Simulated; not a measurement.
GdPd:
```
GdPd
1.0
    1.89080    -5.32546     0.00000
    1.89080     5.32546     0.00000
    0.00000     0.00000     4.53721
Gd Pd
2 2
Direct
  0.86237   0.13763   0.25000
  0.13763   0.86237   0.75000
  0.58553   0.41447   0.25000
  0.41447   0.58553   0.75000
```
Starting moments (μB, in the order of the atoms Gd Gd Pd Pd): 7.4 7.4 0.0 0.0.

Relaxed with r²SCAN.

Task: Which orbitals make up the states near the Fermi level in r²SCAN in a plane-wave PAW code?

Result: Within 0.5 eV of the Fermi level: Gd 5d 66 %, Gd 6s 9 %, Pd 4d 8 %, outside the projected shells 12 %. Projections are on Löwdin-orthogonalised atomic valence shells; empty p or d shells of many metals are not among them.

Task: Tabulate the density of states.

Result: States/eV per cell of 4 atoms, in 0.25 eV bins, energy from the Fermi level.

```tsv
E (eV)	total	Gd 4f	Pd 4d	Gd 5d
-6.70	0.00	0.00	0.00	0.00
-6.45	0.04	0.00	0.00	0.00
-6.20	0.10	0.00	0.00	0.00
-5.95	0.18	0.03	0.00	0.00
-5.70	34.45	33.57	0.55	0.07
-5.45	22.03	21.61	0.07	0.03
-5.20	0.50	0.03	0.03	0.03
-4.95	0.65	0.02	0.07	0.07
-4.70	1.68	0.04	0.68	0.30
-4.45	6.40	0.10	4.26	1.16
-4.20	11.98	0.15	9.49	1.57
-3.95	13.72	0.19	11.51	1.38
-3.70	9.53	0.12	8.25	0.84
-3.45	7.85	0.08	6.57	0.71
-3.20	8.77	0.06	7.58	0.70
-2.95	11.14	0.09	10.12	0.66
-2.70	9.54	0.08	8.57	0.51
-2.45	3.82	0.03	2.91	0.39
-2.20	1.87	0.01	0.80	0.52
-1.95	2.40	0.01	0.76	1.01
-1.70	2.66	0.02	0.69	1.36
-1.45	1.61	0.02	0.31	0.90
-1.20	1.60	0.02	0.26	0.92
-0.95	0.93	0.01	0.13	0.53
-0.70	1.73	0.02	0.18	1.09
-0.45	1.87	0.03	0.18	1.19
-0.20	2.17	0.05	0.18	1.40
0.05	2.73	0.09	0.19	1.84
0.30	2.97	0.13	0.21	2.03
0.55	2.86	0.22	0.20	1.86
0.80	4.27	0.45	0.34	2.71
1.05	4.58	1.04	0.32	2.51
1.30	7.12	3.42	0.38	2.60
1.55	41.90	37.88	0.59	2.73
1.80	12.06	8.84	0.36	2.41
2.05	5.51	1.59	0.35	3.04
2.30	3.35	0.54	0.23	2.18
2.55	3.10	0.36	0.22	2.11
2.80	3.33	0.20	0.23	2.38
3.05	2.89	0.11	0.20	2.25
3.30	2.46	0.07	0.15	1.95
```

Space group Cmcm. The workflow started from an entry of the Crystallography Open Database (COD). Whether it is the stable phase at ambient conditions was not checked. The r²SCAN relaxation kept the symmetry of its start; whether a distortion lowers the energy is not shown. Magnetic state: ferromagnetic, the only order run, not a proven ground state. Caveat: open 4f shells can settle in a state that is not the lowest. Other orbital occupations within this spin state were not tried. No Hubbard U is applied. Scalar-relativistic: spin–orbit coupling is off unless named, which matters more the heavier the elements.

Potentials: the later of the program's two PAW sets.
